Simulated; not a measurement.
Input file for the program:

Input:
```yaml
crystal:
  lattice:
    - [2.8787087509, 0.0, 0.0]
    - [-1.4393543754, 2.4930349084, 0.0]
    - [0.0, 0.0, 13.0209676413]
  atoms:
    - { symbol: Al, position: [0.3333333333, 0.6666666667, 0.25] }
    - { symbol: Al, position: [0.6666666667, 0.3333333333, 0.75] }
    - { symbol: V, position: [0.3333333333, 0.6666666667, 0.5851054748] }
    - { symbol: V, position: [0.6666666667, 0.3333333333, 0.4148945252] }
    - { symbol: V, position: [0.6666666667, 0.3333333333, 0.0851054748] }
    - { symbol: V, position: [0.3333333333, 0.6666666667, 0.9148945252] }
    - { symbol: C, position: [0.0, 0.0, 0.0] }
    - { symbol: C, position: [0.0, 0.0, 0.5] }
kpoints:
  mp_grid: { grid: [16, 16, 4] }
  band_path:
    path:
      - [[0.0, 0.0, 0.0], [0.5, 0.0, 0.0], [0.3333333333, 0.3333333333, 0.0], [0.0, 0.0, 0.0], [0.0, 0.0, 0.5], [0.5, 0.0, 0.5], [0.3333333333, 0.3333333333, 0.5], [0.0, 0.0, 0.5]]  # Γ-M-K-Γ-A-L-H-A
      - [[0.5, 0.0, 0.5], [0.5, 0.0, 0.0]]  # L-M
      - [[0.3333333333, 0.3333333333, 0.5], [0.3333333333, 0.3333333333, 0.0]]  # H-K
    npoints: 12
basis: { xc_grid: 2 }
hamiltonian:
  xc: pbesol
  pseudopotentials: { kind: paw }
scf:
  n_extra_bands: 16
  convergence: { dr2_threshold: 0.0000000001 }
  occupations: { method: gaussian, width: 0.05 }
checkpoint: { write: metal.run }
output:
  forces: true
  stress: true
  eigenvalues: true
  cutoff_correction: 700 eV
  dos:
    e_range: [-15.0, 12.0]
    de: 0.05
    nscf_kmesh: { grid: [25, 25, 5] }
    projected: { site_lists: { cell: [Al, C, V] } }
```

Output (shortened):

```
Pseudopotential: Al, paw, valence charge 3
Pseudopotential: V, paw, valence charge 13
Pseudopotential: C, paw, valence charge 4
Functional definition: PBEsol
Crystal: 8 atoms, lattice volume = 93.448 Å³
Basis set: ecut = 420 eV, 1831 PW (Γ), exchange–correlation on 40×40×180 points (8 copies of the dense FFT grid, shifted against one another)
Bands: 49, of which v1, the nominal top of the filled ones, is band 33 counted from 1 (32 counted from 0)
Symmetry: 24 space group operations
Space group: P63/mmc (ITA 194), of the structure as read, at distance tolerance 4.5e-5 Å
k-points: 90 of 1024
SCF iter   1: F=—  HF=-13088.250787 eV  |F-HF|=—  |Δ(HF+E_count)|=         —  Δρ=1.02e-2  dr2=9.10e-2  ethr=1.77e-3  ⟨swp⟩=5.5  Hψ=16013  notcnv=0  defer=139
preconditioner: auto → Kerker (q_TF=auto, 2.575 Å⁻¹)
SCF iter   2: F=—  HF=-13088.233361 eV  |F-HF|=—  |Δ(HF+E_count)|=   1.74e-2  Δρ=4.24e-3  dr2=1.78e-2  ethr=1.38e-4  ⟨swp⟩=2.1  Hψ=5897  notcnv=0  defer=804
SCF iter   3: F=—  HF=-13088.229708 eV  |F-HF|=—  |Δ(HF+E_count)|=   3.65e-3  Δρ=7.51e-4  dr2=5.60e-4  ethr=2.70e-5  ⟨swp⟩=2.1  Hψ=5344  notcnv=0  defer=804
SCF iter   4: F=—  HF=-13088.229591 eV  |F-HF|=—  |Δ(HF+E_count)|=   1.17e-4  Δρ=1.62e-4  dr2=2.52e-5  ethr=8.49e-7  ⟨swp⟩=2.0  Hψ=4924  notcnv=0  defer=804
SCF iter   5: F=—  HF=-13088.229607 eV  |F-HF|=—  |Δ(HF+E_count)|=   1.59e-5  Δρ=2.65e-5  dr2=5.12e-7  ethr=3.81e-8  ⟨swp⟩=2.3  Hψ=4742  notcnv=0  defer=804
SCF iter   6: F=—  HF=-13088.229610 eV  |F-HF|=—  |Δ(HF+E_count)|=   2.77e-6  Δρ=1.13e-5  dr2=1.36e-7  ethr=7.76e-10  ⟨swp⟩=2.0  Hψ=6597  notcnv=0  defer=804
SCF iter   7: F=—  HF=-13088.229610 eV  |F-HF|=—  |Δ(HF+E_count)|=   3.02e-8  Δρ=1.85e-6  dr2=3.76e-9  ethr=2.06e-10  ⟨swp⟩=2.0  Hψ=4854  notcnv=0  defer=804
SCF iter   8: F=—  HF=-13088.229610 eV  |F-HF|=—  |Δ(HF+E_count)|=   1.09e-9  Δρ=5.93e-7  dr2=3.06e-10  ethr=5.70e-12  ⟨swp⟩=2.5  Hψ=6252  notcnv=0  defer=804
SCF iter   9: F=-13088.229610 eV  HF=-13088.229610 eV  |F-HF|=2.73e-11  |Δ(HF+E_count)|=  1.15e-10  Δρ=1.27e-7  dr2=3.09e-11  ethr=1.00e-12  ⟨swp⟩=8.5  Hψ=17671  notcnv=0
SCF 1 converged in 9 iterations: F = -13088.229610 eV  dr2 = 3.09e-11
NSCF: frozen V_eff on 111 k-points
NSCF: frozen V_eff on 195 k-points
SCF converged after 9 iterations
Free energy (F): -13088.229610 eV
Harris-Foulkes:  -13088.229610 eV  (|F-HF|=2.73e-11)
Internal energy: -13088.225509 eV  (E = F + TS)
E sigma→0 (E₀):  -13088.227559 eV
Entropy (-TS):   -0.004101 eV (-0.513 meV/atom)
Estimated correction to a cutoff of 700 eV: -0.016373 eV
Fermi energy:    14.037496 eV
--- Per-component energies (eV) ---
  E_band       = -642.789055
  E_kinetic    = 1579.629322
  E_local      = -6545.706729  (includes V_loc(G=0)·N_el)
  E_nonlocal   = -106.892404
  E_hartree    = 3041.201428
  E_xc         = -698.464393
  E_vxc        = -844.782793  (∫ρ·V_xc dr)
  E_paw        = -5443.967934  (= ΣΔE_a)
  E_vpaw       = -807.440748  (= ΣTr[D̂ρ^β])
  E_aug_tail   = 0.000972  (compensation charges beyond the density's cutoff)
  E_ewald      = -4914.704967
  E_core_change = 0.679195  (= ΣΔE_core)
  E_smearing   = -0.004101  (= −TS)
  E_closure    =  0.000000  (closes the sum)
  Σ components = -13088.229610   (vs F -13088.229610, Δ=0.00e0)
  [band-id]    e_kinetic+e_local+e_nonlocal+2·e_hartree+e_vxc+e_vpaw+e_augmentation_tail = -642.789524   (vs E_band -642.789055, Δ=-4.69e-4)
--- Forces (eV/Å), atoms counted from 1 ---
  atom   1  Al     0.00000000     0.00000000     0.00000000
  atom   2  Al     0.00000000     0.00000000     0.00000000
  atom   3  V      0.00000000     0.00000000     0.00047168
  atom   4  V      0.00000000     0.00000000    -0.00047168
  atom   5  V      0.00000000     0.00000000     0.00047168
  atom   6  V      0.00000000     0.00000000    -0.00047168
  atom   7  C      0.00000000     0.00000000     0.00000000
  atom   8  C      0.00000000     0.00000000     0.00000000
  max |Σ_I F_I| component: 1.11e-16 eV/Å
--- Stress (GPa, compression-positive) ---
        0.013481       0.000000       0.000000
        0.000000       0.013481       0.000000
        0.000000       0.000000       0.004478
  P = ⅓ Tr σ = 0.0105 GPa (0.105 kbar)
--- Band table (eV; the first three rows and the last of 90) ---
  k-point 0: bands = ["-50.0536", "-50.0535", "-49.9840", "-49.9839", "-24.2428", "-24.2405", "-23.8631", "-23.8605", "-23.8146", "-23.8146", "-23.8146", "-23.8146", "-23.7696", "-23.7696", "-23.7695", "-23.7695", "1.3835", "1.4813", "4.9330", "5.5670", …
  k-point 1: bands = ["-50.0536", "-50.0535", "-49.9840", "-49.9839", "-24.2425", "-24.2408", "-23.8627", "-23.8609", "-23.8146", "-23.8146", "-23.8146", "-23.8146", "-23.7695", "-23.7695", "-23.7695", "-23.7695", "1.3971", "1.4662", "5.0079", "5.4466", …
  k-point 2: bands = ["-50.0536", "-50.0536", "-49.9840", "-49.9840", "-24.2417", "-24.2417", "-23.8618", "-23.8618", "-23.8146", "-23.8146", "-23.8146", "-23.8146", "-23.7695", "-23.7695", "-23.7695", "-23.7695", "1.4309", "1.4309", "5.2068", "5.2068", …
  k-point 89: bands = ["-49.9592", "-49.9592", "-49.9537", "-49.9537", "-24.1678", "-24.1678", "-24.1359", "-24.1359", "-24.1177", "-24.1177", "-24.0006", "-24.0006", "-23.8990", "-23.8990", "-23.8841", "-23.8841", "3.4438", "3.4438", "8.7091", "8.7091", …
```

Cost: around 60 core-seconds (rough) on shared cores.

Space group P6_3/mmc. Symmetry was held in the PBEsol relaxation; of distortions, only those at the zone centre were tested. No spin polarisation was allowed.

Potentials: the later of the program's two PAW sets.

The program is a plane-wave DFT code.
